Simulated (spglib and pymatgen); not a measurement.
Space group R3m, hexagonal axes (No. 160); a = b = 6.203 Å, c = 7.864 Å, α = β = 90.00°, γ = 120.00°

| atom | site | symmetry | x | y | z |
|---|---|---|---|---|---|
| K | 3a | 3m | 0.0000 | 0.0000 | 0.0083 |
| I | 3a | 3m | 0.0000 | 0.0000 | 0.5069 |
| O | 9b | .m | 0.0358 | 0.5179 | 0.0633 |

All O atoms are moved by 0.15 Å along [010], the rest is kept.

Task: Which space group has the crystal after this change?

Result: Triclinic, point group 1 (order 1, from 6), Pearson symbol aP5. Geometry alone; nothing is said of energy. Sites in one of the equivalent settings:

Space group P1 (No. 1); a = 4.4383 Å, b = 4.4383 Å, c = 4.4383 Å, α = 88.67°, β = 88.67°, γ = 88.67°

| atom | site | symmetry | x | y | z |
|---|---|---|---|---|---|
| K | 1a | 1 | 0.9917 | 0.9917 | 0.9917 |
| I | 1a | 1 | 0.4931 | 0.4932 | 0.4931 |
| O | 1a | 1 | 0.4304 | 0.4546 | 0.9251 |
| O | 1a | 1 | 0.4304 | 0.9009 | 0.4788 |
| O | 1a | 1 | 0.8767 | 0.4546 | 0.4788 |

Coordinates from mp-552729 of the Materials Project (computed, not measured). Analysis: spglib and pymatgen, 0.01 Å.
